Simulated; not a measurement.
A plane-wave DFT run (scalar-relativistic PAW potentials unless the input names others): input and command.

```yaml
crystal:
  lattice:
    - [0.0, 0.0, -5.3056159552]
    - [4.7996152817, 2.771059175, 0.0]
    - [1.0e-10, -5.5421183499, 0.0]
  atoms:
    - { symbol: B, position: [0.6080301874, 0.6666666667, 0.6666666667] }
    - { symbol: B, position: [0.4935875391, 0.3333333333, 1.0] }
    - { symbol: B, position: [0.4935875391, 1.0, 0.3333333333] }
    - { symbol: B, position: [0.970279262, 0.2689152791, 0.2689152791] }
    - { symbol: B, position: [0.970279262, 1.0644180542, 0.6666666667] }
    - { symbol: B, position: [0.970279262, 0.6666666667, 0.0644180542] }
    - { symbol: P, position: [0.1325842291, 0.3333333333, 1.0] }
    - { symbol: P, position: [0.1325842291, 1.0, 0.3333333333] }
    - { symbol: P, position: [0.6178031251, 0.3214183326, 0.3214183326] }
    - { symbol: P, position: [0.6178031251, 1.0119150008, 0.6666666667] }
    - { symbol: P, position: [0.6178031251, 0.6666666667, 0.0119150008] }
  host:
    lattice:
      - [3.1997435212, 0.0, 0.0]
      - [-1.5998717606, 2.7710591749, 0.0]
      - [0.0, 0.0, 5.3056159552]
    atoms:
      - { symbol: B, position: [0.6666666667, 0.3333333333, 0.5003791147] }
      - { symbol: B, position: [0.3333333333, 0.6666666667, 0.0003791147] }
      - { symbol: P, position: [0.6666666667, 0.3333333333, 0.8746208853] }
      - { symbol: P, position: [0.3333333333, 0.6666666667, 0.3746208853] }
total_charge: 2
basis:
  ecutwfc: 420
  xc_grid: 2
kpoints:
  mp_grid: { grid: [3, 3, 3], shift: [0.0, 0.0, 0.0] }
hamiltonian:
  xc: pbe
scf:
  occupations: { method: gaussian, width: 0.01 }
output:
  forces: true
  eigenvalues: true
```

```bash
dft run input.yaml --threads 4 --pin off --max-ram 8192MiB --backend cpu --events-out ev --progress --plain --runs-dir out
```

Abridged log:
```
Basis set: ecut = 420 eV, 2741 PW (Γ), exchange–correlation on 72×80×80 points (8 copies of the dense FFT grid, shifted against one another)
Bands: 32, of which v1, the nominal top of the filled ones, is band 21 counted from 1 (20 counted from 0)
Symmetry: 6 space group operations
k-points: 7 of 27 (time reversal used)
SCF iter   1: F=—  HF=-4729.515121 eV  |F-HF|=—  |Δ(HF+E_count)|=         —  Δρ=2.10e-2  dr2=1.72e0  ethr=1.77e-3  ⟨swp⟩=7.7  Hψ=1317  notcnv=0
SCF iter   2: F=—  HF=-4729.072677 eV  |F-HF|=—  |Δ(HF+E_count)|=   4.42e-1  Δρ=1.06e-2  dr2=4.31e-1  ethr=1.77e-3  ⟨swp⟩=3.6  Hψ=450  notcnv=0  defer=29
SCF iter   3: F=—  HF=-4728.925617 eV  |F-HF|=—  |Δ(HF+E_count)|=   1.47e-1  Δρ=2.53e-3  dr2=2.74e-2  ethr=1.05e-3  ⟨swp⟩=3.6  Hψ=376  notcnv=0  defer=29
SCF iter   4: F=—  HF=-4728.921742 eV  |F-HF|=—  |Δ(HF+E_count)|=   3.88e-3  Δρ=9.63e-4  dr2=2.65e-3  ethr=6.68e-5  ⟨swp⟩=3.7  Hψ=417  notcnv=0  defer=24
automatic band count: iteration 4 solves 30 bands in place of 32: the levels show a gap, and the empty bands left out lie too high to hold charge; the band table lists the bands solved (type scf.n_extra_bands for more)
SCF iter   5: F=—  HF=-4728.923259 eV  |F-HF|=—  |Δ(HF+E_count)|=   1.52e-3  Δρ=3.06e-4  dr2=2.76e-4  ethr=6.45e-6  ⟨swp⟩=2.9  Hψ=350  notcnv=0  defer=10
automatic band count: iteration 5 solves 28 bands in place of 30: the levels show a gap, and the empty bands left out lie too high to hold charge; the band table lists the bands solved (type scf.n_extra_bands for more)
SCF iter   6: F=—  HF=-4728.923563 eV  |F-HF|=—  |Δ(HF+E_count)|=   3.04e-4  Δρ=1.13e-4  dr2=3.36e-5  ethr=6.73e-7  ⟨swp⟩=2.0  Hψ=327  notcnv=0  defer=10
SCF iter   7: F=—  HF=-4728.923574 eV  |F-HF|=—  |Δ(HF+E_count)|=   1.14e-5  Δρ=3.43e-5  dr2=2.79e-6  ethr=8.20e-8  ⟨swp⟩=2.0  Hψ=295  notcnv=0  defer=10
SCF iter   8: F=—  HF=-4728.923580 eV  |F-HF|=—  |Δ(HF+E_count)|=   5.56e-6  Δρ=1.02e-5  dr2=1.81e-7  ethr=6.81e-9  ⟨swp⟩=2.3  Hψ=327  notcnv=0  defer=10
SCF iter   9: F=-4728.923580 eV  HF=-4728.923580 eV  |F-HF|=1.41e-8  |Δ(HF+E_count)|=   3.14e-7  Δρ=2.45e-6  dr2=9.83e-9  ethr=2.44e-10  ⟨swp⟩=11.9  Hψ=1002  notcnv=0
SCF 1 converged in 9 iterations: F = -4728.923580 eV  dr2 = 9.83e-9
SCF converged after 9 iterations
Free energy (F): -4728.923580 eV
Harris-Foulkes:  -4728.923580 eV  (|F-HF|=1.41e-8)
Internal energy: -4728.921087 eV  (E = F + TS)
E sigma→0 (E₀):  -4728.922333 eV
Entropy (-TS):   -0.002494 eV (-0.227 meV/atom)
Fermi energy:    7.250917 eV
--- Forces (eV/Å), atoms counted from 1 ---
  atom   1  B      0.00000000     0.00000000    -0.00575841
  atom   2  B      0.00000000     0.00000000     0.01201438
  atom   3  B      0.00000000     0.00000000     0.01201438
  atom   4  B      0.00646833    -0.00373449    -0.01166181
  atom   5  B     -0.00646833    -0.00373449    -0.01166181
  atom   6  B      0.00000000     0.00746899    -0.01166181
  atom   7  P      0.00000000     0.00000000     0.01616875
  atom   8  P      0.00000000     0.00000000     0.01616875
  atom   9  P      0.01239764    -0.00715778    -0.00521223
  atom  10  P     -0.01239764    -0.00715778    -0.00521223
  atom  11  P      0.00000000     0.01431556    -0.00521223
```

Apart from outputs, empty bands and the relaxation, which only the reference makes, the input differs from a reference run on usual settings in magnetization: {"spin_polarized": true} → not typed. The reference, at the same geometry, ended its own course with largest force 0.011 eV/Å, no gap on the mesh. This run converged in 9 SCF iterations with an energy at zero smearing 1.98 meV/atom above the reference's, largest force 0.016 eV/Å, no gap on the mesh. Its lack of spin polarisation is looser than usual, and the result moved.

The run took 1.3 s on 4 threads of Arm Neoverse V1, with other jobs on the host, peak memory 0.37 GiB.